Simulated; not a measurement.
MgSe (zinc blende, space group No. 216), a = 5.995 Å, b = 5.995 Å, c = 5.995 Å, α = 90.00°, β = 90.00°, γ = 90.00°; the cell used has 2 atoms.

Relaxed with PBE. Independent-particle spectrum: no excitons, no local fields, no scissors shift; 0.1 eV broadening; ε₁ of the summed bands alone.

Tabulate the dielectric function from PBE (plane waves, PAW).



```tsv
E (eV)	ε₁ xx	ε₂ xx
0.0	5.05	0.00
0.3	5.06	0.00
0.6	5.10	0.00
0.9	5.16	0.00
1.2	5.25	0.00
1.5	5.38	0.00
1.8	5.56	0.00
2.1	5.81	0.00
2.4	6.23	0.00
2.7	6.75	0.54
3.0	6.84	0.89
3.3	7.05	1.11
3.6	7.42	1.34
3.9	8.04	1.62
4.2	9.15	2.10
4.5	11.53	4.78
4.8	9.25	7.67
5.1	8.33	9.76
5.4	4.13	12.70
5.7	-0.54	8.56
6.0	1.48	5.33
6.3	2.57	5.68
6.6	2.16	8.23
6.9	1.31	7.23
7.2	-0.28	7.59
7.5	-1.57	8.52
7.8	-3.18	6.34
8.1	-3.48	4.22
8.4	-2.56	3.30
8.7	-2.23	3.03
9.0	-2.13	2.89
9.3	-2.18	2.47
9.6	-2.18	1.87
9.9	-1.67	1.49
10.2	-1.50	1.53
10.5	-1.39	1.27
10.8	-1.28	1.13
11.1	-1.17	1.01
11.4	-1.02	0.74
11.7	-0.89	0.72
12.0	-0.72	0.54
```

From ε at 3.5 eV (xx: 7.28 + 1.26i), find n, k, the normal reflectivity and the absorption coefficient.

n = 2.71, k = 0.233, R = 22 %, α = 2kE/ħc = 83000 cm⁻¹.

With all bands, ε∞ without local fields is 5.09. DFPT, with local fields, gives 4.67.

Space group F-43m (zinc blende). A made-up cell: these elements were put on the sites of a structure type; the Crystallography Open Database copy checked does not list it. COD files the formula under space group No. 225, so this cell is another polymorph or a model. Its standing as an ambient phase is unchecked. Symmetry was held in the PBE relaxation; phonons on a q-mesh show no instability. Spin–orbit coupling is left out wherever it is not named.

Potentials: the later of the program's two PAW sets.
